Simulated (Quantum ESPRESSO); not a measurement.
# Planted mistakes on one cell of Al2SiGaO5N

The results below are calculated, not measured. They come from pw.x of Quantum ESPRESSO 7.5, a plane-wave density functional program, with PseudoDojo standard norm-conserving files (v0.5 for PBE, v0.4.1 for LDA and PBEsol). The cells are made up: elements, strain and atom displacements were drawn at random, and nothing was relaxed. There is no spin polarisation, spin-orbit coupling or dispersion term.

The cell has 10 sites of a corundum lattice. Sites 1 to 4 hold Al Al Si Ga; sites 5 to 10 hold O O O O N O. Cell vectors in Å: (2.413, 1.393, 4.373); (-2.413, 1.393, 4.373); (0.000, -2.786, 4.373). Settings: PBE, cutoff 1143 eV, 6 x 6 x 6 k mesh shifted by half a step, Fermi-Dirac smearing of 0.025 eV.

The intended run has a self-consistency threshold of 1e-07 eV, a smearing term of 0.000 eV, a pressure of 5.67 GPa and 12 iterations. Each further run changes one thing: all lengths scaled by 1.0052; atoms of sites 7 and 9 exchanged; cutoff 682 eV; files of PBEsol; k mesh 1 x 1 x 1; one electron added; smearing 0.48 eV; threshold 0.03 eV. A coarse mesh keeps the shift, and a charged cell sits in a uniform background.

| run | change of free energy (eV) | smearing term -TS (eV) | change of P (GPa) | largest change of a force component (eV/Å) | iterations |
| --- | --- | --- | --- | --- | --- |
| A | -0.195 | 0.000 | -0.71 | 3.565 | 11 |
| B | 9.394 | 0.000 | -102.94 | 0.121 | 12 |
| C | -0.018 | -0.102 | 0.33 | 0.040 | 11 |
| D | -0.033 | 0.000 | -3.77 | 0.103 | 12 |
| E | 0.013 | 0.000 | 3.90 | 0.075 | 5 |
| F | 10.161 | 0.000 | -6.09 | 0.157 | 12 |
| G | 14.858 | -0.005 | 45.14 | 1.779 | 12 |
| H | -1.966 | 0.000 | -4.30 | 0.562 | 11 |

A rerun of the intended cell at 1437 eV and k mesh 8 x 8 x 8 moved values by no more than 0.003 eV in the cell's energy, 0.02 GPa in stress and 0.002 eV/Å in force.

Question: which change belongs to which run?

## Worked reading

Run E has the fewest iterations, as a run stopped early does. Run C has the largest smearing term, as wide smearing gives. Run B has a higher energy and the largest fall in pressure, as too small a basis gives. Run D changes the volume by a factor of 1.0157; minus its pressure change over the logarithm of that factor, 242 GPa, is a rough bulk modulus with clamped atoms. Energies from files of another functional, or of a charged cell, have another zero and say nothing on stability; the pressure of a charged cell rests on the program's zero of potential too.

## Key

| run | change |
| --- | --- |
| A | atoms of sites 7 and 9 exchanged |
| B | cutoff 682 eV |
| C | smearing 0.48 eV |
| D | all lengths scaled by 1.0052 |
| E | threshold 0.03 eV |
| F | files of PBEsol |
| G | one electron added |
| H | k mesh 1 x 1 x 1 |